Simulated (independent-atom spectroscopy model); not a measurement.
k-ratios are calculated against notional pure-element standards by Monte Carlo with 8000 tracks; absorption is included, secondary fluorescence is not, and H to Be give no line.

Question: At 15 keV and take-off angle 52.5° a compound of density 13.798 g/cm³ gives the k-ratios Cd Lα 0.327, Au Mα 0.596. It holds only these elements. What is its simplest formula?

Answer: The composition follows by iterating the matrix correction: CdAu, with mass fractions Cd 36.3 %, Au 63.7 %. The matrix corrections, mass fraction over k-ratio, are Cd 1.11, Au 1.07; the escaping fractions of the generated X-rays are Cd 0.76, Au 0.79.

Run: 0.54 s of CPU time on 1 thread of Intel(R) Xeon(R) Processor @ 2.60GHz (shared host), peak memory 0.87 GiB. The time includes the standards where they had not yet been cached.
